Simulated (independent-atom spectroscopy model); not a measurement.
Ion backscattering of SmCoGe

Material: SmCoGe, density 8.46 g/cm³ (from a DFT-relaxed cell). Calculated for a thin film: kinematic factor at the mean atomic weight, Rutherford cross section in the laboratory frame with L'Ecuyer screening, area = atoms × cross section. Energy loss, isotope splitting and nuclear resonances are left out, resolution is ideal, and atoms about as light as the ion give no peak.

Input settings:

```yaml
task: "rbs"
elements: ["Sm", "Co", "Ge"]
counts: [1, 1, 1]
density: 8.46   # g/cm^3
ion: "Li"
ion_energy: 3.0   # MeV
scattering_angle: 165   # deg
```

Conditions: 3 MeV ⁷Li ions, scattering angle 165°.

```tsv
energy (keV)	assignment	relative intensity	kinematic factor	cross section (b/sr)
1874	Co	18.7	0.6248	0.947
2049	Ge	26.5	0.6832	1.34
2497	Sm	100.0	0.8323	5.07
```

Q: How do the shares of the listed intensity compare with the atomic fractions?

A: Sm: 68.9 % of the intensity, 33.3 % of the atoms; Ge: 18.2 % of the intensity, 33.3 % of the atoms; Co: 12.9 % of the intensity, 33.3 % of the atoms. The Rutherford cross section grows roughly as Z².
